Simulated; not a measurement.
InAgSe2 (chalcopyrite, I-42d) under volume change, plane-wave PAW PBEsol, shape and atoms relaxed at each volume.

```tsv
V (Å³/atom)	E − E(relaxed) (meV/atom)	P (GPa)
24.829	45.0	6.45
25.648	18.7	3.90
26.466	4.4	1.77
27.285	0.0	0.00
28.103	[?]	[?]
28.922	14.8	-2.72
29.740	[?]	[?]
```

Problem. Some entries are withheld; supply them.

Solution. 
- 29.740, E − E(relaxed) (meV/atom): 31.4
- 29.740, P (GPa): -3.75
- 28.103, E − E(relaxed) (meV/atom): 3.9
- 28.103, P (GPa): -1.49

Problem. What does a third-order Birch–Murnaghan fit give for V₀, B₀ and B′?

Solution. V₀ = 27.28 Å³/atom, B₀ = 54.0 GPa, B′ = 5.0.

The PBEsol relaxation kept the symmetry of its start. No spin polarisation was allowed.

Potentials: the later of the program's two PAW sets.
